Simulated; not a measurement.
AgI:
Space group P6₃mc (No. 186); a = 4.560 Å, b = 4.560 Å, c = 7.451 Å, α = 90.00°, β = 90.00°, γ = 120.00°

| atom | site | symmetry | x | y | z |
|---|---|---|---|---|---|
| Ag | 2b | 3m. | 0.3333 | 0.6667 | 0.0024 |
| I | 2b | 3m. | 0.3333 | 0.6667 | 0.3775 |

Relaxed with PBEsol. The unnamed program at the PBEsol level (PAW) gives a gap of 1.23 eV.

Q: What gap does HSE06 give on the same cell (PAW)?

A: 2.52 eV, 1.29 eV more. The hybrid was solved on a coarser mesh and at special points; the gap given is the minimum over both.

Cost on shared cores: the PBEsol run (SCF on a 7×7×4 mesh, then bands and DOS) about 2.0 core-minutes (a rough figure), the HSE06 run (SCF on 5×5×3, then a few points) roughly 3 core-minutes; the tasks are unlike.

Space group P6_3mc (wurtzite). Symmetry was held in the PBEsol relaxation. The run is not spin-polarised. Scalar-relativistic: spin–orbit coupling is off unless named, which matters more the heavier the elements.

Potentials: the earlier of the program's two PAW sets. The files were generated under PBE; for other functionals the program regenerates the frozen cores, and for LDA and PBEsol the local potential too.
